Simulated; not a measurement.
A relaxed structure of MgB2. These are PBEsol (plane waves to 420 eV, PAW, scalar-relativistic) values and carry that method's errors.

```xyz
3
Lattice="3.0633 0.0000 0.0000 -1.5316 2.6529 0.0000 0.0000 0.0000 3.4999" Properties=species:S:1:pos:R:3 pbc="T T T"
Mg     0.0000     0.0000     0.0000
B      1.5316     0.8843     1.7499
B      0.0000     1.7686     1.7499
```

**Question.** Find the space group and the Wyckoff positions (tolerance 0.01 Å).

**Answer.** Space group P6/mmm (No. 191); a = 3.063 Å, b = 3.063 Å, c = 3.500 Å, α = 90.00°, β = 90.00°, γ = 120.00°

| atom | site | symmetry | x | y | z |
|---|---|---|---|---|---|
| Mg | 1a | 6/mmm | 0.0000 | 0.0000 | 0.0000 |
| B | 2d | -6m2 | 0.3333 | 0.6667 | 0.5000 |

This is the AFLOW prototype AB2_hP3_191_a_d (C32, as in AlB2).

**Question.** Give the shortest distances between elements (the closest pairs, up to four, under 3.6 Å).

**Answer.** B–B 1.77 Å; B–Mg 2.49 Å; Mg–Mg 3.06 Å.

| Quantity | Value |
|---|---|
| Volume per atom | 9.48 Å³ |
| Band gap | no gap (metallic) |
| Density of states at the Fermi level | about 0.23 states/eV/atom (0.05 eV Fermi–Dirac broadening, 17×17×13 k-mesh) |

No spin polarisation in the result.

The run could not lose the symmetry of its start.

The first start was generated by placing the elements on the sites of a structure type. A measured structure of MgB2 has the same space group, P6/mmm (No. 191); the sites were not compared with it.
